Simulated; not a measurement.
The relaxed structure here is a generated cell of Si: the first start was made by placing the elements on the sites of a structure type, and the end was not matched to a known phase here, so it may be hypothetical. Known forms of Si include space group No. 227.

One stationary structure of Si. These are PBEsol (plane waves to 420 eV, PAW, scalar-relativistic) values and carry that method's errors.

```
CELL_PARAMETERS angstrom
      4.86692     0.00000     0.00000
      0.00000     4.86692     0.00000
      0.00000     0.00000     4.86692
ATOMIC_POSITIONS crystal
  Si 0.25000 0.00000 0.50000
  Si 0.75000 0.00000 0.50000
  Si 0.00000 0.50000 0.25000
  Si 0.00000 0.50000 0.75000
  Si 0.50000 0.25000 0.00000
  Si 0.50000 0.75000 0.00000
  Si 0.00000 0.00000 0.00000
  Si 0.50000 0.50000 0.50000
```

Problem. Determine the symmetry and give the standard cell with its independent sites.

Solution. Space group Pm-3n (No. 223); a = b = c = 4.867 Å, α = β = γ = 90.00°

```
atom  site  symmetry       x       y       z
----  ----  --------  ------  ------  ------
Si      6c     -4m.2  0.0000  0.5000  0.2500
Si      2a      m-3.  0.0000  0.0000  0.0000
```

Problem. Give the shortest distances between elements (the closest pairs, up to four, under 3.6 Å).

Solution. Si–Si 2.43 Å.

* **Volume per atom**: 14.41 Å³
* **Density**: 3.24 g/cm³
* **Band gap**: no gap (metallic)
* **Density of states at the Fermi level**: about 0.46 states/eV/atom (0.05 eV Fermi–Dirac broadening, 10×10×10 k-mesh)

No spin polarisation in the result.

The run could not lose the symmetry of its start, so the end can be a saddle point.

All atoms sit on sites fixed by symmetry, so only the cell could relax.
